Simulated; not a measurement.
# In2Se: relaxed-ion elastic tensor

These are results of DFT PBE, scalar-relativistic, plane waves, PAW, not measurements. Plane waves to 420 eV; Γ-centred k mesh 12×12×6; Gaussian smearing of 0.10 eV. No spin polarisation.

Relaxed structure:
```
In Se
1.0
     4.25195    0.00000    0.00000
    -2.12598    3.68230    0.00000
     0.00000    0.00000    5.58042
In Se
2 1
Direct
  0.66667 0.33333 0.69581
  0.33333 0.66667 0.30419
  0.00000 0.00000 0.00000
```

The structure comes from a generated guess, relaxed at this level; another structure or a mixture of phases may lie lower. In a metal, frequencies and elastic constants depend on the k mesh and the smearing, soft modes and shear constants most.

Problem. Give the relaxed-ion elastic constants (GPa, Voigt order xx yy zz yz xz xy, on the Cartesian axes of the cell above).

Solution.
```
 36.0   1.9  20.2 -12.1   0.0   0.0
  1.9  36.0  20.2  12.1   0.0   0.0
 20.1  20.1  34.7   0.0   0.0   0.0
-12.1  12.1   0.0  17.2   0.0   0.0
  0.0   0.0   0.0   0.0  17.2 -12.1
  0.0   0.0   0.0   0.0 -12.1  17.0
```

Problem. Is the crystal stable against homogeneous strain?

Solution. Too close to call: the least eigenvalue is 5.0 GPa, within what the k mesh leaves open in a metal.

Timing: the PBE elastic-constant run behind this (3 atoms in its input) needed 8.3 min (wall time) on one thread of Arm Neoverse V2, with a peak memory of 0.73 GiB. The command was `dft run input.yaml --threads 1 --pin off --max-ram 2560MiB --backend cpu --events-out ev --progress --plain --runs-dir out`. The host was shared, and the program was a development build.
